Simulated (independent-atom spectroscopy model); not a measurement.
## HfB₁₂: microprobe k-ratios

Material: HfB₁₂, density 5.114 g/cm³ (from a DFT-relaxed cell). k-ratios are calculated against notional pure-element standards by Monte Carlo with 8000 tracks; absorption is included, secondary fluorescence is not, and H to Be give no line. Absorption of lines under 1 keV comes from tables that are poor there, so their k-ratios are uncertain by tens of per cent; lines near an edge of the matrix are ill-defined too.

Beam 20 keV at normal incidence, take-off angle 40°.

| line | mass share (%) | k-ratio | k / mass fraction | escaping fraction | mean depth (nm) |
| --- | --- | --- | --- | --- | --- |
| Hf Lα | 57.9 | 0.471 | 0.81 | 0.97 | 400 |
| B Kα | 42.1 | 0.250 | 0.59 | 0.08 | 560 |

Run: 0.75 s of CPU time on 1 thread of Intel(R) Xeon(R) Processor @ 2.60GHz (shared host), peak memory 0.87 GiB. The time includes the standards where they had not yet been cached.
